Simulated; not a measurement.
The relaxed structure here is a generated cell of Pb: the first start was made by placing the elements on the sites of a structure type, and the end was not matched to a known phase here, so it may be hypothetical. Known forms of Pb include space group No. 225.

A relaxed structure of Pb. Space group Ia-3 (No. 206), AFLOW prototype A_cI16_206_c (as in Si). Method: r2SCAN (plane waves to 500 eV, PAW, scalar-relativistic).

```xyz
8
Lattice="-4.2286 4.2286 4.2286 4.2286 -4.2286 4.2286 4.2286 4.2286 -4.2286" Properties=species:S:1:pos:R:3 pbc="T T T"
Pb     1.2281     1.2281     1.2281
Pb    -1.2281     3.0005     1.2281
Pb     3.0005     1.2281    -1.2281
Pb     1.2281    -1.2281     3.0005
Pb     3.0005     3.0005     3.0005
Pb     1.2281     5.4567    -1.2281
Pb     5.4567    -1.2281     1.2281
Pb    -1.2281     1.2281     5.4567
```

- Volume per atom: 37.81 Å³
- Band gap: no gap (metallic)
- Density of states at the Fermi level: about 0.39 states/eV/atom (0.05 eV Fermi–Dirac broadening, 8×8×8 k-mesh)
- Shortest distances: Pb–Pb 3.03 Å
- k-mesh: 8×8×8

Band energies at high-symmetry points (eV from the Fermi level; labels of this space group; no spin-orbit coupling), from −5 eV up to 3.4 eV:

| point | energies |
|---|---|
| Γ | -2.83 -2.83 -2.13 -2.13 -2.13 -0.75 -0.75 -0.22 0.98 0.98 0.98 2.99 2.99 2.99 |
| H | -4.41 -2.27 -2.27 -2.27 -1.54 -1.54 -1.54 0.30 0.82 0.82 0.82 1.81 2.20 2.20 2.20 3.05 3.05 3.05 |
| N | -2.67 -2.67 -1.57 -1.57 -1.03 -1.03 -0.46 -0.46 0.21 0.21 1.61 1.61 1.98 1.98 |
| P | -1.78 -1.78 -1.78 -1.78 -1.59 -1.59 -1.59 -1.59 1.41 1.41 1.41 1.41 3.03 3.03 3.03 3.03 |

No spin polarisation in the result.

The run could not lose the symmetry of its start: the end is stationary, and may be a saddle point rather than a minimum.
